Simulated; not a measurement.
A run. Input:

Input:
```yaml
crystal:
  lattice:
    - [-1.6061065281, 1.6061065281, 3.903180147]
    - [1.6061065281, -1.6061065281, 3.903180147]
    - [1.6061065281, 1.6061065281, -3.903180147]
  atoms:
    - { symbol: Si, position: [0.3348825138, 0.3348825138, 0.0] }
    - { symbol: Si, position: [0.6651174862, 0.6651174862, 0.0] }
    - { symbol: W, position: [0.0, 0.0, 0.0] }
kpoints:
  mp_grid: { grid: [18, 18, 18] }
hamiltonian:
  xc: r2scan
  pseudopotentials: { paw: { folder: ./paw }, kind: paw }
scf:
  occupations: { method: gaussian, width: 0.05 }
relax:
  f_tol: 0.01
  max_steps: 60
  cell: { stress_tol: 0.015 }
output: { eigenvalues: true }
```

Output (shortened):

```
Pseudopotential: Si, paw, valence charge 4
Pseudopotential: W, paw, valence charge 14
Functional definition: r2SCAN
Crystal: 3 atoms, lattice volume = 40.274 Å³
Basis set: ecut = 500 eV, 1023 PW (Γ), exchange–correlation on 144×144×144 points (64 copies of the dense FFT grid, shifted against one another)
Bands: 15, of which v1, the nominal top of the filled ones, is band 11 counted from 1 (10 counted from 0)
Symmetry: 16 space group operations
Space group: I4/mmm (ITA 139), of the structure as read, at distance tolerance 3.4e-5 Å
k-points: 480 of 5832
SCF iter   1: F=—  HF=-11677.247767 eV  |F-HF|=—  |Δ(HF+E_count)|=         —  Δρ=4.69e-2  dr2=7.79e-1  dr2_τ=4.57e-2  ethr=3.10e-3  ⟨swp⟩=6.0  Hψ=45036  notcnv=0
preconditioner: auto → Kerker (q_TF=auto, 2.467 Å⁻¹)
SCF iter   2: F=—  HF=-11677.315253 eV  |F-HF|=—  |Δ(HF+E_count)|=   6.75e-2  Δρ=2.85e-2  dr2=2.47e-1  dr2_τ=1.11e-2  ethr=3.10e-3  ⟨swp⟩=2.0  Hψ=13052  notcnv=0  defer=14
SCF iter   3: F=—  HF=-11677.314840 eV  |F-HF|=—  |Δ(HF+E_count)|=   4.13e-4  Δρ=5.67e-3  dr2=1.13e-2  dr2_τ=9.18e-4  ethr=1.12e-3  ⟨swp⟩=3.0  Hψ=13832  notcnv=0  defer=16
SCF iter   4: F=—  HF=-11677.315666 eV  |F-HF|=—  |Δ(HF+E_count)|=   8.26e-4  Δρ=6.93e-4  dr2=1.40e-4  dr2_τ=1.46e-5  ethr=5.12e-5  ⟨swp⟩=2.0  Hψ=12440  notcnv=0  defer=16
SCF iter   5: F=—  HF=-11677.315880 eV  |F-HF|=—  |Δ(HF+E_count)|=   2.15e-4  Δρ=2.12e-4  dr2=2.25e-5  dr2_τ=2.14e-6  ethr=6.34e-7  ⟨swp⟩=2.0  Hψ=11975  notcnv=0  defer=16
SCF iter   6: F=—  HF=-11677.315898 eV  |F-HF|=—  |Δ(HF+E_count)|=   1.80e-5  Δρ=7.31e-5  dr2=1.92e-6  dr2_τ=1.75e-7  ethr=1.02e-7  ⟨swp⟩=2.0  Hψ=10543  notcnv=0  defer=15
SCF iter   7: F=-11677.315903 eV  HF=-11677.315903 eV  |F-HF|=8.75e-8  |Δ(HF+E_count)|=   4.23e-6  Δρ=1.39e-5  dr2=7.00e-8  dr2_τ=9.22e-10  ethr=4.55e-10  ⟨swp⟩=3.9  Hψ=34760  notcnv=0
SCF 1 converged in 7 iterations: F = -11677.315903 eV  dr2 = 7.00e-8
relax step   1: F+E_penalty+E_count = -11677.31590270 eV  Δ(F+E_penalty+E_count) = +0.000e0 eV  max|allowed force component| = 1.210e-2 eV/Å  Δτ_max = 0.0000 Å  P = -0.010 GPa  Ω = 40.274 Å³  (7 SCF iters, dr2 threshold 1.00e-7 eV, accepted)
Crystal: 3 atoms, lattice volume = 40.270 Å³
iter 1 solved again at ethr=2.58e-9 eV; its pass at ethr=3.10e-3 eV (dr2=5.67e-7 eV) is discarded
SCF iter   1: F=—  HF=-11677.315910 eV  |F-HF|=—  |Δ(HF+E_count)|=         —  Δρ=3.65e-5  dr2=5.58e-7  dr2_τ=3.15e-7  ethr=2.58e-9  ⟨swp⟩=2.8  Hψ=46429  notcnv=0
preconditioner: auto → none
SCF iter   2: F=—  HF=-11677.315911 eV  |F-HF|=—  |Δ(HF+E_count)|=   5.81e-7  Δρ=1.96e-5  dr2=1.74e-7  dr2_τ=1.95e-8  ethr=2.54e-9  ⟨swp⟩=2.0  Hψ=10555  notcnv=0
SCF iter   3: F=—  HF=-11677.315911 eV  |F-HF|=—  |Δ(HF+E_count)|=   1.09e-8  Δρ=1.29e-5  dr2=5.12e-8  dr2_τ=5.50e-9  ethr=7.92e-10  ⟨swp⟩=2.0  Hψ=10213  notcnv=0
SCF iter   4: F=-11677.315911 eV  HF=-11677.315911 eV  |F-HF|=6.55e-9  |Δ(HF+E_count)|=   2.51e-8  Δρ=5.77e-6  dr2=8.13e-9  dr2_τ=2.83e-10  ethr=4.16e-11  ⟨swp⟩=3.0  Hψ=27507  notcnv=0
SCF 2 converged in 4 iterations: F = -11677.315911 eV  dr2 = 8.13e-9
relax step   2: F+E_penalty+E_count = -11677.31591087 eV  Δ(F+E_penalty+E_count) = -8.170e-6 eV  max|allowed force component| = 1.668e-3 eV/Å  Δτ_max = 0.0005 Å  P = -0.002 GPa  Ω = 40.270 Å³  energy of the carried Pulay correction = +1.011e-6 eV  (4 SCF …
Crystal: 3 atoms, lattice volume = 40.270 Å³
iter 1 solved again at ethr=2.30e-8 eV; its pass at ethr=3.10e-3 eV (dr2=5.06e-6 eV) is discarded
SCF iter   1: F=—  HF=-11677.315909 eV  |F-HF|=—  |Δ(HF+E_count)|=         —  Δρ=5.73e-6  dr2=7.97e-9  dr2_τ=2.91e-10  ethr=2.30e-8  ⟨swp⟩=3.2  Hψ=65256  notcnv=0
preconditioner: auto → none
SCF iter   2: F=—  HF=-11677.315910 eV  |F-HF|=—  |Δ(HF+E_count)|=   1.19e-6  Δρ=3.08e-6  dr2=2.29e-9  dr2_τ=6.53e-11  ethr=3.62e-11  ⟨swp⟩=2.0  Hψ=11510  notcnv=0
SCF iter   3: F=—  HF=-11677.315910 eV  |F-HF|=—  |Δ(HF+E_count)|=   3.58e-9  Δρ=1.86e-6  dr2=1.93e-9  dr2_τ=1.72e-10  ethr=1.04e-11  ⟨swp⟩=2.0  Hψ=10559  notcnv=0
SCF iter   4: F=—  HF=-11677.315910 eV  |F-HF|=—  |Δ(HF+E_count)|=  4.33e-10  Δρ=4.11e-7  dr2=9.03e-11  dr2_τ=1.54e-11  ethr=8.77e-12  ⟨swp⟩=2.0  Hψ=10546  notcnv=0
SCF iter   5: F=—  HF=-11677.315910 eV  |F-HF|=—  |Δ(HF+E_count)|=  8.73e-11  Δρ=1.07e-7  dr2=3.13e-12  dr2_τ=4.88e-14  ethr=1.00e-12  ⟨swp⟩=2.0  Hψ=10347  notcnv=0
SCF iter   6: F=-11677.315910 eV  HF=-11677.315910 eV  |F-HF|=1.82e-12  |Δ(HF+E_count)|=  1.09e-11  Δρ=1.64e-8  dr2=6.33e-14  dr2_τ=1.15e-14  ethr=1.00e-12  ⟨swp⟩=5.0  Hψ=27647  notcnv=0
SCF 3 converged in 6 iterations: F = -11677.315910 eV  dr2 = 6.33e-14
relax step   3: F+E_penalty+E_count = -11677.31590982 eV  Δ(F+E_penalty+E_count) = +1.045e-6 eV  max|allowed force component| = 1.651e-3 eV/Å  Δτ_max = 0.0000 Å  P = -0.002 GPa  Ω = 40.270 Å³  stress off target by 1.33e-2 GPa  SCF on the basis re-selected at …
basis re-selected at this cell: Δ(F+E_penalty+E_count) = +1.045e-6 eV, ΔP =  0.000 GPa vs the last step
the relaxation is at rest under the 16 symmetry operations that the run kept from its start: a minimum is not shown …
SCF converged after 6 iterations
Free energy (F): -11677.315910 eV
Harris-Foulkes:  -11677.315910 eV  (|F-HF|=1.82e-12)
Internal energy: -11677.315602 eV  (E = F + TS)
E sigma→0 (E₀):  -11677.315756 eV
Entropy (-TS):   -0.000308 eV (-0.103 meV/atom)
Fermi energy:    16.729591 eV
--- Per-component energies (eV) ---
  E_band       = -96.690110
  E_kinetic    = 514.018795
  E_local      = -881.479146  (includes V_loc(G=0)·N_el)
  E_nonlocal   = 17.259259
  E_hartree    = 385.172269
  E_xc         = -360.205423
  E_vxc        = -361.728582  (∫ρ·V_xc dr)
  E_paw        = -9644.420367  (= ΣΔE_a)
  E_vpaw       = -172.968469  (= ΣTr[D̂ρ^β])
  E_aug_tail   = 0.000090  (compensation charges beyond the density's cutoff)
  E_vtau       = 17.863400  (kinetic-family band-sum trace: ∫τ·v_τ [+ j·A + Jᵃ·Aᵃ] dr)
  E_ewald      = -1706.920059
  E_core_change = -0.741020  (= ΣΔE_core)
  E_smearing   = -0.000308  (= −TS)
  E_closure    = 0.000000  (closes the sum)
  Σ components = -11677.315910   (vs F -11677.315910, Δ=0.00e0)
  [band-id]    e_kinetic+e_local+e_nonlocal+2·e_hartree+e_vxc+e_vpaw+e_augmentation_tail+e_vtau = -96.690115   (vs E_band -96.690110, Δ=-4.88e-6)
--- Forces (eV/Å), atoms counted from 1 ---
  atom   1  Si     0.00000000     0.00000000    -0.00165055
  atom   2  Si     0.00000000     0.00000000     0.00165055
  atom   3  W      0.00000000     0.00000000     0.00000000
  max |Σ_I F_I| component: 8.33e-17 eV/Å
--- Stress (GPa, compression-positive) ---
        0.003957       0.000000       0.000000
        0.000000       0.003957       0.000000
        0.000000       0.000000      -0.013301
  P = ⅓ Tr σ = -0.0018 GPa (-0.018 kbar)
--- Band table (eV; the first three rows and the last of 480) ---
  k-point 0: bands = ["-58.9797", "-22.6269", "-22.5943", "-22.5943", "1.8222", "9.4480", "12.8813", "13.2984", "13.6490", "13.6490", "17.2999", "19.7491", "19.8579", "19.9040", "19.9040"]
  k-point 1: bands = ["-58.9792", "-22.6255", "-22.6014", "-22.6004", "1.9286", "9.5437", "12.4793", "13.3151", "13.3744", "14.0611", "16.7586", "19.5905", "19.9910", "20.0354", "20.1828"]
  k-point 2: bands = ["-58.9777", "-22.6215", "-22.6215", "-22.6181", "2.2429", "9.8135", "11.9232", "12.7174", "13.3708", "14.5835", "15.5975", "19.3820", "20.2206", "20.2911", "20.8348"]
  k-point 479: bands = ["-58.9795", "-22.6480", "-22.5959", "-22.5959", "4.2641", "5.0311", "12.7321", "14.0301", "15.7472", "15.7472", "16.1667", "16.1667", "17.4904", "21.6202", "22.2788"]
--- Relaxed structure (2 steps of the walk, 2 accepted, 1 SCFs on fresh bases) ---
  F+E_penalty+E_count = -11677.31590982 eV   max|allowed force component| = 1.651e-3 eV/Å   (the final SCF, on the basis selected at the relaxed cell)
  cell:  # Å, volume = 40.2702 Å³
    - [-1.6059871431725663, 1.6059871431725663, 3.903367071254418]
    - [1.6059871431725663, -1.6059871431725663, 3.903367071254418]
    - [1.6059871431725663, 1.6059871431725663, -3.903367071254418]
  atoms:
    - { symbol: Si, position: [0.3348188328812596, 0.3348188328812596, 0.0] }
    - { symbol: Si, position: [0.6651811671187403, 0.6651811671187403, 0.0] }
    - { symbol: W, position: [0.0, 0.0, 0.0] }
```

Cost: about 80 core-seconds (a rough figure) on shared cores.

Symmetry was held in the r²SCAN relaxation. The run is not spin-polarised. Scalar-relativistic: spin–orbit coupling is off unless named, which matters more the heavier the elements.

Potentials: the earlier of the program's two PAW sets. The files were generated under PBE; for other functionals the program regenerates the frozen cores, and for LDA and PBEsol the local potential too.

The program is a plane-wave DFT code.
